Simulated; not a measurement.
Starting cell, TiPbO3 (cubic perovskite):

```
TiPbO3
1.0
    3.91951     0.00000     0.00000
    0.00000     3.91951     0.00000
    0.00000     0.00000     3.91951
Pb Ti O
1 1 3
Direct
  0.00000   0.00000   0.00000
  0.50000   0.50000   0.50000
  0.00000   0.50000   0.50000
  0.50000   0.50000   0.00000
  0.50000   0.00000   0.50000
```

In each cell atom 5 (O, nearest neighbour Ti at 1.960 Å; its periodic images, 3.9 Å or more away, move with it) moves by s·(1.000, 0.000, 0.000) (along Cartesian x), the rest being held.

These are PBEsol (plane waves to 420 eV, PAW, scalar-relativistic) values and carry that method's errors. k mesh 7×7×7 (Γ-centred), Fermi-Dirac smearing 0.05 eV. E stands for the smeared free energy. Spin-orbit coupling is left out, though Pb is heavy. The PAW data are the program's earlier set. This is a high-temperature form of TiPbO3. TiPbO3 is run without spin polarisation. TiPbO3 was relaxed with its symmetry unable to fall. The zero of ΔE is the undisplaced structure.

```
s (Å)   ΔE (meV/cell)
------  -------------
-0.590       withheld
-0.472            418
-0.354            222
-0.236             94
-0.118             22
0.000               0
0.118              22
0.236              94
0.354             222
0.472             418
0.590        withheld
```

Question: Fit an even polynomial form (powers 2, 4) to the given rows and predict ΔE at s = -0.590.

Answer: Least squares on the 9 given rows: ΔE = (1630)·s² + (1109)·s⁴, in meV/cell with s in Å; root-mean-square residual 0.5 meV/cell. At -0.590 the fit gives 702 meV/cell; the calculation gives 695 meV/cell, so the extrapolation is off by 7 (+1.0 %). The quadratic term alone would give 567 meV/cell.

(A displaced cell: forces are minus the slopes of the energy, force constants its curvatures, and phonons follow from these.)
